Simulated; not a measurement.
Relaxed-ion elastic tensor of NbIr (L1₀ or tetragonal B2, space group No. 123) in GPa (Voigt order), the unnamed program at the LDA level (PAW); density 15.48 g/cm³, 15.29 Å³ per atom.

|  | 1 | 2 | 3 | 4 | 5 | 6 |
|---|---|---|---|---|---|---|
| 1 | 483 | 149 | 228 | 0.0 | 0.0 | 0.0 |
| 2 | 149 | 483 | 228 | 0.0 | 0.0 | 0.0 |
| 3 | 228 | 228 | 481 | 0.0 | 0.0 | 0.0 |
| 4 | 0.0 | 0.0 | 0.0 | 153 | 0.0 | 0.0 |
| 5 | 0.0 | 0.0 | 0.0 | 0.0 | 153 | 0.0 |
| 6 | 0.0 | 0.0 | 0.0 | 0.0 | 0.0 | 55.9 |

### Question
Is the crystal mechanically stable?

### Answer
Yes: the smallest eigenvalue of C is 55.9 GPa.

### Question
Work out the Voigt, Reuss and Hill averages.

### Answer
K_V = 295, K_R = 293, K_H = 294; G_V = 129, G_R = 109, G_H = 119 GPa.

### Question
Give Young's modulus, Poisson's ratio, Pugh's ratio and the universal anisotropy index.

### Answer
E = 9KG/(3K + G) = 315 GPa; ν = 0.32; K/G = 2.47 (ductile by the Pugh limit of 1.75); A_U = 5G_V/G_R + K_V/K_R − 6 = 0.89.

### Question
Estimate the sound speeds and the Debye temperature.

### Answer
v_l = √((K + 4G/3)/ρ) = 5410 m/s, v_t = √(G/ρ) = 2770 m/s, mean 3110 m/s; Θ = (h/k)(3n/4πV)^(1/3) v_m = 372 K.

### Question
Solve the Christoffel equation for the three sound speeds along x, y, z.

### Answer
Eigenvalues of C_ijkl n_j n_l equal ρv². In km/s, slowest first: x 1.90, 3.15, 5.59; y 1.90, 3.15, 5.59; z 3.15, 3.15, 5.57.

### Question
How much does each axis shrink under pressure?

### Answer
Linear compressibilities β_i = Σ_j S_ij (j = 1 to 3): x 1.3, y 1.3, z 0.88 per TPa.

Space group P4/mmm (L1₀ or tetragonal B2). The workflow started from a Materials Project entry (that database holds measured and hypothetical structures alike); the Crystallography Open Database files this formula in space group No. 123, but the cells were not matched. Whether it is the stable phase at ambient conditions was not checked. The LDA relaxation kept the symmetry of its start; of distortions, only those at the zone centre were tested. No spin polarisation was allowed. As this level gives no gap, shear constants depend on the k-mesh and smearing (Fermi–Dirac, 0.1 eV here). On the denser mesh and wider smearing of the elastic run this cell carries a stress of 0.4 GPa. Scalar-relativistic: spin–orbit coupling is off unless named, which matters more the heavier the elements.

Potentials: the later of the program's two PAW sets.
